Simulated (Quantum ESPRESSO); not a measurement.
```
Cs2NaScCl6
1.0
    0.00000     5.27915     5.43912
    5.27915     0.00000     5.43912
    5.27915     5.27915     0.00000
Cs Na Sc Cl
2 1 1 6
Cartesian
  7.91872   7.91872   8.15868
  2.63957   2.63957   2.71956
  5.27915   5.27915   5.43912
  0.00000   0.00000   0.00000
  2.49961   5.27915   5.43912
  8.05868   5.27915   5.43912
  5.27915   2.49961   5.43912
  5.27915   8.05868   5.43912
  5.27915   5.27915   2.52194
  5.27915   5.27915   8.35630
```
The cell was made here from a computed Materials Project entry: strained by +2 % along the cube axis and by -1 % across it, atoms relaxed (PBE without dispersion, pw.x of a modified build of Quantum ESPRESSO, symmetry kept). The parent is Cs2NaScCl6 in Fm-3m; whether this form has been observed was not checked. Stability against distortions was not tested. The run has no spin polarisation.

A lattice sum over point charges, one formal value an element (Cs +1, Na +1, Sc +3, Cl -1), with no Sternheimer factor, costs far less than a self-consistent run. Taken along the main axis of each site's self-consistent tensor, it gives:

```csv
site,"V along that axis, point charges (a.u.)"
Na (atom 3),0.004
Sc (atom 4),0.001
"Cl1 (atoms 5, 6, 7, 8)",0.050
"Cl2 (atoms 9, 10)",0.046
```

**Question.** How do the values of a PBE PAW density (pw.x of Quantum ESPRESSO, JTH datasets) with the all-electron reconstruction of Petrilli and co-workers compare?

**Answer.** 
| site | Vzz, PAW (a.u.) | PAW over point charges |
|---|---|---|
| Na | 0.038 | 11 |
| Sc | 0.043 | – |
| Cl1 | 0.615 | 12 |
| Cl2 | 0.627 | 14 |
  Cores are frozen. Against all-electron runs on small test molecules, this scheme's |Vzz| missed by −11 % on Sc, −3 to −9 % on Cl. Na had no test against all-electron runs.
